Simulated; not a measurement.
Here is the system:

Starting cell, CaC2 (space group I4/mmm):

```yaml
crystal:
  lattice:
    - [-1.93307, 1.93307, 3.19644]
    - [1.93307, -1.93307, 3.19644]
    - [1.93307, 1.93307, -3.19644]
  atoms:
    - { symbol: Ca, position: [0.00000, 0.00000, 0.00000] }
    - { symbol: C, position: [0.59791, 0.59791, 0.00000] }
    - { symbol: C, position: [0.40209, 0.40209, 0.00000] }
```

Scan: atom 2 (C, nearest neighbour C at 1.252 Å; its periodic images, 3.9 Å or more away, move with it) is displaced along Cartesian z, direction (0.000, 0.000, 1.000) in Cartesian axes, by s. The other atoms stay.

Method: r2SCAN (plane waves to 500 eV, PAW, scalar-relativistic). k mesh 10×10×10 (Γ-centred), Fermi-Dirac smearing 0.05 eV. E stands for the smeared free energy. Left out: 3 of 11 points, with atoms too close for the PAW data. CaC2 was relaxed with its symmetry unable to fall. This structure of CaC2 comes from the Materials Project and wasn't matched to a measured cell, so whether it has been observed is unchecked. ΔE is measured from the undisplaced structure.

The scan covers s from -0.100 to 0.250 Å in 8 points.

Problem. Is the energy the same for displacements of ±0.100 Å, and if not, which side lies higher?

Solution. Not even: the negative side lies higher at ±0.100 Å. With its periodic images moving along, the atom's site symmetry in this cell is 4mm.

Problem. What force acts on the atom along the line at s = -0.100 Å?

Solution. 11.0 eV/Å.

Problem. What is the energy change at s = 0.250 Å?

Solution. 1655 meV/cell.

Problem. What is the force constant k = d²E/ds² of this move at s = 0?

Solution. 81.9 eV/Å².

(For displaced atoms, the force is minus the slope of the energy, and its curvature is a force constant, which sets phonon frequencies.)
